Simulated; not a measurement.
A starting guess for TiTe2:

```yaml
crystal:
  lattice:
    - [1.73233, 1.00016, 6.70734]
    - [-1.73233, 1.00016, 6.70734]
    - [0.00000, -2.00033, 6.70734]
  atoms:
    - { symbol: Ti, position: [0.00000, 0.00000, 0.00000] }
    - { symbol: Te, position: [0.75230, 0.75230, 0.75230] }
    - { symbol: Te, position: [0.58100, 0.58100, 0.58100] }
```

Question: What pressure and largest force component does the unnamed program at the r²SCAN+D4 level (PAW) find here?

Answer: 16.0 GPa and 1.52 eV/Å.

Question: Cell and atoms are relaxed under the start's symmetry. What changes?

Answer: The volume grows by 21.3 % and the energy changes by -218 meV/atom; space group R3m. Structure at the end of this first relaxation, on a coarse k-mesh:
```yaml
crystal:
  lattice:
    - [1.88219, 1.08668, 6.89447]
    - [-1.88219, 1.08668, 6.89447]
    - [0.00000, -2.17337, 6.89447]
  atoms:
    - { symbol: Ti, position: [0.00027, 0.00027, 0.00027] }
    - { symbol: Te, position: [0.75122, 0.75122, 0.75122] }
    - { symbol: Te, position: [0.58181, 0.58181, 0.58181] }
```

A made-up cell: these elements were put on the sites of a structure type; neither database checked (COD, Materials Project) lists it. COD files the formula under space group No. 164. Whether it is the stable phase at ambient conditions was not checked. The cell was relaxed with r²SCAN+D4 under the symmetry of its start; its stability against distortions is not shown here. No spin polarisation was allowed. Scalar-relativistic: spin–orbit coupling is off unless named, which matters more the heavier the elements.

Potentials: the later of the program's two PAW sets.
